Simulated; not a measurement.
Consider the following.

NiSO₄:
```xyz
12
Lattice="3.9237 2.5805 0.0000 -3.9237 2.5805 0.0000 0.0000 0.0000 6.2969" Properties=species:S:1:pos:R:3 pbc="T T T"
Ni     0.0000     0.0000     0.0000
Ni     0.0000     0.0000     3.1485
S      1.1668     2.5805     4.7227
S     -1.1668     2.5805     1.5742
O     -0.2752     1.3624     1.5742
O      0.2752     3.7986     4.7227
O      0.2752     1.3624     4.7227
O     -0.2752     3.7986     1.5742
O     -1.9533     2.5805     2.7988
O      1.9533     2.5805     3.4981
O      1.9533     2.5805     5.9473
O     -1.9533     2.5805     0.3497
```
The run is spin-polarised; directions of the spins, atom by atom: ↑ ↓ 0 0 0 0 0 0 0 0 0 0.

This is the r²SCAN-relaxed structure.

**Question.** All from plane-wave PAW r²SCAN, unless another level is named. Give the formation energy from the elements (no fitted shifts).

**Answer.** -1.38 eV/atom.

**Question.** Predict the smallest direct gap on the standard path.

**Answer.** 2.98 eV.

**Question.** And the band gap?

**Answer.** 2.74 eV (indirect).

Space group Cmcm. The workflow started from a Materials Project entry (that database holds measured and hypothetical structures alike); the Crystallography Open Database files this formula in space group No. 63, but the cells were not matched. Whether it is the stable phase at ambient conditions was not checked. Symmetry was held in the r²SCAN relaxation, as lowered by the spin order; whether a distortion lowers the energy is not shown. Magnetic state: antiferromagnetic, chosen from 2 collinear starts compared on coarse meshes (ties went to the first, and starts can fall back to one state), not a proven ground state. Other orbital occupations within this spin state were not tried. No Hubbard U is applied. The references are the lowest solids computed at this level, not always the standard phases (solids in place of the gases).

Potentials: the later of the program's two PAW sets.
